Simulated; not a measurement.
An input:

Input:
```yaml
crystal:
  lattice:
    - [1.6438749702, 0.9490916566, 5.3748700798]
    - [-1.6438749702, 0.9490916566, 5.3748700798]
    - [0.0, -1.8981833131, 5.3748700798]
  atoms:
    - { symbol: Zr, position: [0.7490742393, 0.7490742393, 0.7490742393] }
    - { symbol: Zr, position: [0.2509257607, 0.2509257607, 0.2509257607] }
    - { symbol: C, position: [0.0, 0.0, 0.0] }
    - { symbol: N, position: [0.5, 0.5, 0.5] }
kpoints:
  mp_grid: { grid: [15, 15, 15] }
  band_path:
    path:
      - [[0.0, 0.0, 0.0], [0.5, 0.5, 0.5], [0.8125464629, 0.1874535371, 0.5]]  # Γ-T-H_2
      - [[0.5, -0.1874535371, 0.1874535371], [0.5, 0.0, 0.0], [0.0, 0.0, 0.0], [0.3437267686, -0.3437267686, 0.0]]  # H_0-L-Γ-S_0
      - [[0.6562732314, 0.0, 0.3437267686], [0.5, 0.0, 0.5], [0.0, 0.0, 0.0]]  # S_2-F-Γ
    npoints: 16
hamiltonian:
  xc: r2scan
  pseudopotentials: { paw: { folder: ./paw }, kind: paw }
scf:
  n_extra_bands: 8
  convergence: { dr2_threshold: 0.0000000001 }
  occupations: { method: gaussian, width: 0.05 }
checkpoint: { write: metal.run }
output:
  forces: true
  stress: true
  eigenvalues: true
  cutoff_correction: 700 eV
  dos:
    e_range: [-15.0, 12.0]
    de: 0.05
    nscf_kmesh: { grid: [22, 22, 22] }
    projected: { site_lists: { cell: [C, N, Zr] } }
```

**Question.** How many symmetry operations and irreducible k-points will the run report?

**Answer.** 12 operations, 344 of 3375 k-points.

**Question.** With a cutoff of 500 eV, how many plane waves at Γ?

**Answer.** 1237.

It took very roughly 4 core-minutes on shared server cores.

Space group R-3m. The workflow started from a Materials Project entry (that database holds measured and hypothetical structures alike); the Crystallography Open Database copy checked does not list it. Its standing as an ambient phase is unchecked. The r²SCAN relaxation kept the symmetry of its start; its stability against distortions is not shown here. The run is not spin-polarised. With an odd number of electrons in the cell and no spin polarisation, the count alone makes it a metal.

Potentials: the earlier of the program's two PAW sets. The files were generated under PBE; for other functionals the program regenerates the frozen cores, and for LDA and PBEsol the local potential too.

The program is a plane-wave DFT code.
